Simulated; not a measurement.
**Structures of CsRb: which is lowest?**

Plane-wave DFT with scalar-relativistic PAW potentials, cutoff 420 eV, Γ-centred meshes chosen by cell and gap, Gaussian smearing with energies taken to zero width. Every cell was relaxed (cell and atoms) in a run of its own, within the symmetry of its start. Functional: PBE.

Relaxed structures (starts from databases or built by putting these elements on another compound's sites):
A. Fm-3m, 2 atoms in the computed cell, a = 9.622 Å; sites (symmetry × multiplicity) Cs m-3m × 4, Rb m-3m × 4; start: built
B. Pmma, 4 atoms in the computed cell, a = 8.509 Å, b = 5.474 Å, c = 8.819 Å; sites (symmetry × multiplicity) Cs mm2 × 2, Rb mm2 × 2; start: built
C. F-43m, 2 atoms in the computed cell, a = 10.967 Å; sites (symmetry × multiplicity) Cs -43m × 4, Rb -43m × 4; start: built

Problem. Rank them by energy. Could pressure change the order?

Solution.
```tsv
structure	group	E − E(lowest) (meV/atom)	V (Å³/atom)	gap on mesh (eV)
B	Pmma	0.0	102.69	0.00
A	Fm-3m	93	111.34	0.00
C	F-43m	249	164.89	0.05
```

B is lowest, 93 meV/atom under A. The lowest is also the densest of these, so pressure wouldn't bring one of the others in at first order. Other structures may lie lower than all of these, and vibrations aren't counted.

Spin-orbit coupling is left out, which matters for the bands of heavy elements.

Cost: 3 timed runs behind this (PBE cell relaxation; inputs of 2 to 4 atoms) took 15 s to 1.7 min of wall time each, on one thread of Intel Xeon Platinum 8488C (Sapphire Rapids). Launch command: `dft run input.yaml --threads 1 --pin off --max-ram 2560MiB --backend cpu --events-out ev --progress --plain --runs-dir out`. The hosts were shared, so the times are rough. The program was a development build.
